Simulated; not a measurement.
## AlIr: a sublattice moved along a line

Level of theory: DFT PBE, scalar-relativistic, plane waves, PAW. Settings: plane waves to 420 eV, k-mesh 16×16×16 (Γ-centred), Gaussian smearing 0.15 eV. Spin–orbit coupling is left out, which can shift energies with elements as heavy as these. No spin polarisation. Energies are free energies at this smearing, counted from the undisturbed cell; pressure is positive in compression.

The undisturbed cell (as given, not relaxed at this level; it stands at 5.0 GPa, and it needn't be the usual structure):

```
CELL_PARAMETERS angstrom
2.99455 0.00000 0.00000
0.00000 2.99455 0.00000
0.00000 0.00000 2.99455
ATOMIC_POSITIONS crystal
Al 0.00000 0.00000 0.00000
Ir 0.50000 0.50000 0.50000
```

Every Al atom is moved by x along the Cartesian unit vector (0.000, 0.000, 1.000); the cell and all other atoms stay fixed. The cell is metallic on the mesh throughout.

```csv
x (Å),ΔE (meV/cell),force along x on the moved atoms (eV/Å),pressure (GPa)
-0.1000,37.3,0.75,5.9
-0.0500,9.3,0.37,5.3
0.0000,0.0,0.00,5.0
0.0250,2.3,-0.19,5.1
0.0375,5.2,-0.28,5.2
0.0625,14.6,-0.47,5.4
0.0750,21.0,-0.56,5.5
0.0875,28.6,-0.65,5.7
```

By symmetry 0.1000 repeats -0.1000, -0.0750 repeats 0.0750, 0.0500 repeats -0.0500, -0.0250 repeats 0.0250 in energy, with the opposite slope along the path.

Run times: 8 of the runs behind this (PBE single point; inputs of 2 atoms) took 5.4 to 29 s of wall time each (median 21 s), on one thread (processor not recorded). The program was a development build.
